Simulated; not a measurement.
Relaxed candidate structures of MgB₂:

A. Pmm2 (No. 25), oP6; a = 3.0252 Å, b = 3.0694 Å, c = 6.8452 Å, α = β = γ = 90.00°; B 1a (0.000, 0.000, 0.851); Mg 1c (0.500, 0.000, 0.540); B 1b (0.000, 0.500, 0.694); Mg 1d (0.500, 0.500, 0.158); B 1d (0.500, 0.500, 0.830); B 1b (0.000, 0.500, 0.426)

B. P-62m (No. 189), hP9; a = 6.783 Å, b = 6.783 Å, c = 3.091 Å, α = 90.00°, β = 90.00°, γ = 120.00°; B 3f (0.310, 0.310, 0.000); B 3g (0.348, 0.348, 0.500); Mg 1b (0.000, 0.000, 0.500); Mg 2c (0.333, 0.667, 0.000)

C. I4/mmm (No. 139), tI6, AFLOW prototype AB2_tI6_139_a_e (C11_b, as in Si2Mo); a = 2.6831 Å, b = 2.6831 Å, c = 8.3901 Å, α = 90.00°, β = 90.00°, γ = 90.00°; Mg 2a (0.000, 0.000, 0.000); B 4e (0.000, 0.000, 0.283)

D. P6/mmm (No. 191), hP3, AFLOW prototype AB2_hP3_191_a_d (C32, as in AlB2); a = b = 3.0743 Å, c = 3.5275 Å, α = β = 90.00°, γ = 120.00°; Mg 1a (0.000, 0.000, 0.000); B 2d (0.333, 0.667, 0.500)

Problem. Rank these by energy per atom (lowest first), as PBE (plane waves to 420 eV, PAW, scalar-relativistic) gives it.

Solution. D (reference, the lowest of the structures calculated here), B (+0.26 eV/atom), A (+0.69 eV/atom), C (+1.06 eV/atom)

Each run could gain symmetry but not lose that of its start, so entries can be saddle points. From databases, or of a type measured for this composition: P6/mmm, hP3, AFLOW prototype AB2_hP3_191_a_d (C32, as in AlB2); the others are generated cells (placed on structure types, drawn at random, substituted or restacked) that were not matched to a known phase here. Energies are at zero temperature and pressure, without zero-point motion. No spin polarisation in the result.
